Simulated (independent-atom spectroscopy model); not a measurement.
X-ray reflectivity of MgF₂ / Si₃N₄ / V / Nb₂O₅ / InP

Model calculation of the specular X-ray reflectivity by Parratt recursion with Névot-Croce roughness and Henke factors; no beam divergence or background; θ is the grazing angle of incidence, not 2θ. Photon energy 8047.8 eV; layers from the top.

```tsv
layer	density (g/cm³)	thickness (nm)	roughness of its top (nm)
MgF₂	3.12	3.68	0.91
Si₃N₄	3.06	5.93	0.41
V	5.48	21.6	0.72
Nb₂O₅	3.92	11.8	0.11
InP	4.81	substrate	0.64
```

(θ (°), log₁₀ R): (0.070, 0.00), (0.090, 0.00), (0.110, -0.01), (0.130, -0.01), (0.150, -0.01), (0.170, -0.01), (0.190, -0.02), (0.210, -0.02), (0.230, -0.03), (0.250, -0.04), (0.270, -0.07), (0.290, -0.13), (0.310, -0.30), (0.330, -0.72), (0.350, -1.70), (0.370, -2.36), (0.390, -3.33), (0.410, -2.19), (0.430, -1.77), (0.450, -1.69), (0.470, -1.73), (0.490, -1.82), (0.510, -2.02), (0.530, -2.28), (0.550, -2.29), (0.570, -2.12), (0.590, -2.07), (0.610, -2.21), (0.630, -2.60), (0.650, -3.42), (0.670, -3.74), (0.690, -3.20), (0.710, -3.18), (0.730, -3.48), (0.750, -4.14), (0.770, -4.26), (0.790, -3.75), (0.810, -3.48), (0.830, -3.34), (0.850, -3.33), (0.870, -3.50), (0.890, -3.91), (0.910, -4.08), (0.930, -3.56), (0.950, -3.27), (0.970, -3.20), (0.990, -3.31), (1.010, -3.63), (1.030, -4.27), (1.050, -4.98)

The reflectivity stays below one half from 0.33° on. Away from its ends the grid shows 5 minima deeper than 0.02 in log₁₀ R, and log₁₀ R is -5.0 at 1.05°.
